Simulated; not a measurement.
BaF$_{2}$ (space group Pnma)

```yaml
crystal:
  lattice:
    - [6.51816, 0.00000, 0.00000]
    - [0.00000, 3.93165, 0.00000]
    - [0.00000, 0.00000, 7.76065]
  atoms:
    - { symbol: Ba, position: [0.24988, 0.75000, 0.11795] }
    - { symbol: Ba, position: [0.75012, 0.25000, 0.88205] }
    - { symbol: Ba, position: [0.25012, 0.25000, 0.61795] }
    - { symbol: Ba, position: [0.74988, 0.75000, 0.38205] }
    - { symbol: F, position: [0.03304, 0.25000, 0.32950] }
    - { symbol: F, position: [0.96696, 0.75000, 0.67050] }
    - { symbol: F, position: [0.46696, 0.75000, 0.82950] }
    - { symbol: F, position: [0.53304, 0.25000, 0.17050] }
    - { symbol: F, position: [0.64153, 0.25000, 0.56803] }
    - { symbol: F, position: [0.35847, 0.75000, 0.43197] }
    - { symbol: F, position: [0.85847, 0.75000, 0.06803] }
    - { symbol: F, position: [0.14153, 0.25000, 0.93197] }
```

Computed with LDA (plane waves to 420 eV, PAW, scalar-relativistic). Harmonic phonons by density-functional perturbation theory on a 4×8×4 k mesh, in cm⁻¹; i marks imaginary ones, q is in fractions of the reciprocal vectors of the cell shown, and the three acoustic modes at Γ are left out. The non-analytic (LO-TO) term is not included, so polar modes at Γ have their transverse values. BaF2 was relaxed with its symmetry unable to fall. This structure of BaF2 comes from the Materials Project and wasn't matched to a measured cell, so whether it has been observed is unchecked; the measured ambient cells at hand have space group No. 225.

**Question.** Does any mode at Γ come out imaginary?

**Answer.** No imaginary mode at these points (lowest 44 cm⁻¹ at Γ); other wave vectors were not tested.

**Question.** List the wavenumbers at Γ, with degeneracies.

**Answer.** No mode is degenerate by symmetry in Pnma at Γ; equal entries are separate modes that round to the same value.
```tsv
q	wavenumbers (cm⁻¹)
Γ	44, 70, 77, 85, 90, 109, 113, 144, 155, 160, 162, 162, 164, 165, 179, 180, 187, 194, 197, 198, 229, 233, 243, 249, 259, 259, 269, 277, 280, 285, 308, 331, 353
```
